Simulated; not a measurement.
**Question.** Each is relaxed and computed with DFT-PBE with PAW potentials. Which is the only one with a gap?
(A) SiC, P6_222 (Si on 3d, C on 3c)
(B) SiSn, P-6m2 (Sn on 1a, Si on 1f)
(C) TiSi, rock salt
(D) SiGe, CsCl type

**Answer.** A, SiC, P6_222 (Si on 3d, C on 3c). SiC: gap 0.87 eV (indirect); SiGe: metal; SiSn: metal; TiSi: metal. Constructed cells (a structure type filled with these elements, in neither database checked): SiC, P6_222 (Si on 3d, C on 3c); SiGe, CsCl type; SiSn, P-6m2 (Sn on 1a, Si on 1f); TiSi, rock salt. Not the usual ambient phase: SiC, P6_222 (Si on 3d, C on 3c). Unstable at this level: SiGe, CsCl type. All cells were relaxed under the symmetry of their starts (and spin orders); stability against distortions was not tested throughout. Rows with no word on spin ran without spin polarisation. Spin–orbit coupling is left out wherever it is not named.

Potentials: the later of the program's two PAW sets.
